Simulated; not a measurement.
FeGe:
```xyz
8
Lattice="5.8239 1.9301 0.0000 -5.8239 1.9301 0.0000 -1.1467 0.0000 4.6861" Properties=species:S:1:pos:R:3 pbc="T T T"
Fe     0.0000     0.0000     0.0000
Fe    -0.5733     0.0000     2.3430
Fe     2.6996     1.9301     3.0107
Fe    -3.8463     1.9301     1.6754
Ge    -4.6403     1.9301     3.9474
Ge     3.4936     1.9301     0.7386
Ge    -1.6238     1.9301     3.2835
Ge     0.4771     1.9301     1.4025
```
The run is spin-polarised; directions of the spins, atom by atom: ↑ ↑ ↑ ↑ 0 0 0 0.

Relaxed with PBEsol. Special points in fractions of this cell's reciprocal vectors: Γ (0.000, 0.000, 0.000); C (0.279, 0.279, 0.000); C2 (-0.279, 0.721, 0.000); Y2 (-0.500, 0.500, 0.000); M2 (-0.500, 0.500, 0.500); D (-0.262, 0.738, 0.500); D2 (0.262, 0.262, 0.500); A (0.000, 0.000, 0.500); L2 (0.000, 0.500, 0.500); V2 (0.000, 0.500, 0.000).

Problem. List the band energies nearest the Fermi level at these points for the unnamed program at the PBEsol level (PAW).

Solution. In eV from the Fermi level; about four levels below and three above (degenerate sets whole), none deeper than 8.9 eV; points with the same levels are listed once.

```tsv
k	below	above
Γ ↑	-1.29 -0.89 -0.81 -0.34	0.31 0.36 0.43
C ↑	-0.92 -0.85 -0.80 -0.72	0.42 1.25 1.44
Y2 ↑	-0.87 -0.81 -0.75 -0.21	0.21 1.04 2.03
M2 ↑	-1.52 -1.43 -1.15 -0.60	0.32 0.53 0.67
D ↑	-0.94 -0.93 -0.81 -0.49	1.01 1.02 2.03
A ↑	-1.33 -0.97 -0.71 -0.28	0.19 1.07 1.46
L2 ↑	-0.99 -0.92 -0.66 -0.51	0.61 1.09 2.44
V2 ↑	-1.00 -0.90 -0.84 -0.83	0.27 1.19 1.83
Γ ↓	-0.84 -0.64 -0.48 -0.23	0.26 0.59 0.66
C ↓	-1.12 -0.74 -0.27 -0.24	0.09 0.31 0.50
Y2 ↓	-1.13 -0.92 -0.59 -0.30	0.41 0.56 0.62
M2 ↓	-0.56 -0.37 -0.31 -0.05	0.07 0.84 1.10
D ↓	-0.72 -0.29 -0.10 -0.09	0.02 0.49 0.54
A ↓	-1.41 -0.89 -0.75 -0.36	0.10 0.18 0.41
L2 ↓	-0.82 -0.68 -0.43 -0.16	0.01 0.03 0.48
V2 ↓	-0.91 -0.77 -0.35 -0.30	0.16 0.22 0.52
```

Space group C2/m. The workflow started from a Materials Project entry (that database holds measured and hypothetical structures alike); the Crystallography Open Database copy checked does not list it. COD files the formula under space group No. 198. Whether it is the stable phase at ambient conditions was not checked. The cell was relaxed with PBEsol under the symmetry of its start; its stability against distortions is not shown here. Magnetic state: ferromagnetic, chosen from 3 collinear starts compared on coarse meshes (ties went to the first, and starts can fall back to one state), not a proven ground state. Scalar-relativistic: spin–orbit coupling is off unless named, which matters more the heavier the elements.

Potentials: the later of the program's two PAW sets.
